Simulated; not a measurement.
Te:
```yaml
crystal:
  lattice:
    - [0.00000, 3.52825, 3.52825]
    - [3.52825, 0.00000, 3.52825]
    - [3.52825, 3.52825, 0.00000]
  atoms:
    - { symbol: Te, position: [0.00000, 0.00000, 0.00000] }
    - { symbol: Te, position: [0.25000, 0.25000, 0.25000] }
```

Relaxed with PBEsol.

Q: Which orbitals make up the states near the Fermi level in plane-wave PAW PBEsol?

A: Within 0.5 eV of the Fermi level: Te 5p 94 %. Projections are on Löwdin-orthogonalised atomic valence shells; empty p or d shells of many metals are not among them.

Q: Tabulate the density of states.

A: States/eV per cell of 2 atoms, in 0.25 eV bins, energy from the Fermi level.

```
E (eV)  total  Te 5p  Te 5s
------  -----  -----  -----
-7.85    0.00   0.00   0.00
-7.60    0.00   0.00   0.00
-7.35    0.00   0.00   0.00
-7.10    0.00   0.00   0.00
-6.85    0.00   0.00   0.00
-6.60    0.00   0.00   0.00
-6.35    0.00   0.00   0.00
-6.10    0.00   0.00   0.00
-5.85    0.00   0.00   0.00
-5.60    0.00   0.00   0.00
-5.35    0.00   0.00   0.00
-5.10    0.00   0.00   0.00
-4.85    0.34   0.34   0.00
-4.60    3.35   3.32   0.02
-4.35    3.60   3.56   0.02
-4.10    3.40   3.36   0.02
-3.85    3.00   2.97   0.01
-3.60    1.57   1.56   0.00
-3.35    0.77   0.75   0.01
-3.10    0.68   0.63   0.04
-2.85    0.95   0.87   0.07
-2.60    1.07   0.96   0.10
-2.35    1.19   1.06   0.12
-2.10    1.30   1.15   0.14
-1.85    1.49   1.31   0.17
-1.60    1.18   1.02   0.13
-1.35    0.76   0.67   0.07
-1.10    0.79   0.70   0.06
-0.85    1.17   1.06   0.08
-0.60    1.62   1.49   0.09
-0.35    1.89   1.75   0.09
-0.10    2.17   2.02   0.08
0.15     1.75   1.66   0.03
0.40     1.46   1.40   0.01
0.65     1.62   1.54   0.01
0.90     1.93   1.82   0.02
1.15     2.89   2.66   0.03
1.40     4.14   3.74   0.06
1.65     1.41   1.32   0.02
1.90     0.50   0.48   0.00
2.15     0.01   0.01   0.00
2.40     0.00   0.00   0.00
2.65     0.00   0.00   0.00
2.90     0.00   0.00   0.00
3.15     0.00   0.00   0.00
3.40     0.00   0.00   0.00
3.65     0.03   0.00   0.00
3.90     0.07   0.00   0.00
4.15     0.47   0.01   0.00
4.40     1.98   0.05   0.00
4.65     2.95   0.11   0.01
```

Space group Fd-3m (diamond). The start of the workflow was typed in or built on a structure type; neither database checked (COD, Materials Project) lists it. It is not the phase usual at ambient conditions (space group No. 152). The PBEsol relaxation kept the symmetry of its start; its stability against distortions is not shown here. Spin–orbit coupling is left out wherever it is not named.

Potentials: the earlier of the program's two PAW sets. The files were generated under PBE; for other functionals the program regenerates the frozen cores, and for LDA and PBEsol the local potential too.
